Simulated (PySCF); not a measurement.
**C2H4BrCl (SMILES C[C@@H](Cl)Br): values from several kinds of calculation**

| quantity | value | level | conditions |
|---|---|---|---|
| dipole moment | 2.01 D | PBE/def2-TZVP, PySCF | [1] |
| dipole moment | 2.14 D | r2SCAN/def2-TZVP, PySCF | [1] |
| highest occupied level | -6.87 eV | PBE/def2-TZVP, PySCF | [1] |
| highest occupied level | -7.20 eV | r2SCAN/def2-TZVP, PySCF | [1] |
| mean static polarisability | 58.7 bohr³ | PBE/def2-TZVP, PySCF | [1] |
| mean static polarisability | 57.4 bohr³ | r2SCAN/def2-TZVP, PySCF | [1] |
| orbital gap | 5.11 eV | PBE/def2-TZVP, PySCF | [1] |
| orbital gap | 5.61 eV | r2SCAN/def2-TZVP, PySCF | [1] |

[1] gas phase, geometry B3LYP-D3(BJ)/def2-SVP.

Each value carries the errors of the level beside it; levels differ from row to row.
